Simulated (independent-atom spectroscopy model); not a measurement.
Simulated without chemical shifts from Dirac-Slater cross sections, dipole angular factors and TPP-2M paths; analyser transmission is flat. The TPP-2M gap parameter is 9 eV. Listed are full shells bound by more than 14 eV, with kinetic energy above 150 eV and area above 1 % of the strongest (a doublet is listed only if both partners pass the cuts on binding and kinetic energy, and then whole if its stronger partner passes 1 %); Auger lines and the 2s levels of N, O and F are left out, and shallow levels are bands in real solids. Conditions: photon energy 1486.7 eV, 60° between source and analyser; density 2.2 g/cm³.

Q: Every element of the compound shows at least one peak. Which elements are present, and in what ratio?

```csv
binding energy (eV),relative intensity
99.2,11.7
99.8,5.9
149.7,21.3
532.0,100.0
```

In this model the signal per atom, relative to the largest, is 0.427 for the peak at 149.7, 1.00 for the peak at 532.0.

A: SiO₂. Assignments: 99.2 Si 2p3/2, 99.8 Si 2p1/2, 149.7 Si 2s, 532.0 O 1s. Intensity over signal per atom gives Si 21.3/0.427 ≈ 50, O 100.0/1.00 ≈ 100, in the ratio 1 : 2.
